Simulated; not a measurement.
Relaxed CaTiO3 (cubic perovskite):

```
CaTiO3
1.0
    3.88239     0.00000     0.00000
    0.00000     3.88239     0.00000
    0.00000     0.00000     3.88239
Ca Ti O
1 1 3
Cartesian
  0.00000   0.00000   0.00000
  1.94120   1.94120   1.94120
  0.00000   1.94120   1.94120
  1.94120   1.94120   0.00000
  1.94120   0.00000   1.94120
```

Computed with PBE (plane waves to 420 eV, PAW, scalar-relativistic). k mesh 7×7×7 (Γ-centred), Fermi-Dirac smearing 0.05 eV. CaTiO3 is run without spin polarisation. CaTiO3 was relaxed with its symmetry unable to fall. The PAW data are the program's earlier set. This is a high-temperature form of CaTiO3.

One atom of the cell was then moved (with its periodic images), all else fixed, and the forces (eV/Å) came out as:

```csv
atom,Fx,Fy,Fz
Ca1,-0.174,0.159,-0.174
Ti2,-0.143,0.626,-0.143
O3,1.024,1.005,-0.213
O4,-0.213,1.005,1.024
O5,-0.494,-2.795,-0.494
```

Q: Which atom was moved, and by which vector (Å)?

A: O5, by (0.18, 0.18, 0.18), 0.31 Å in all.

(A displaced cell: forces are minus the slopes of the energy, force constants its curvatures, and phonons follow from these.)
